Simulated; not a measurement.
SiOs (CsCl type), relaxed and computed with several functionals (plane waves, PAW).

```tsv
functional	a (Å)	ΔH_f (eV/atom)	B₀ by P(V) fit (GPa)
r²SCAN	2.935	-0.35	316
LDA	2.919	-0.40	318
PBEsol	(withheld)	(withheld)	(withheld)
```

Q: Some entries are withheld; supply them.

A: 
- PBEsol, a (Å): 2.934
- PBEsol, ΔH_f (eV/atom): -0.41
- PBEsol, B₀ by P(V) fit (GPa): 308

Standing as an ambient phase not checked: SiOs, CsCl type. All cells were relaxed under the symmetry of their starts (and spin orders); stability against distortions was not tested throughout. Rows with no word on spin ran without spin polarisation. Spin–orbit coupling is left out wherever it is not named.

Potentials: the later of the program's two PAW sets.

The program is a plane-wave DFT code.

Formation energies count from the lowest solids of the elements computed at the same level, not from gases.
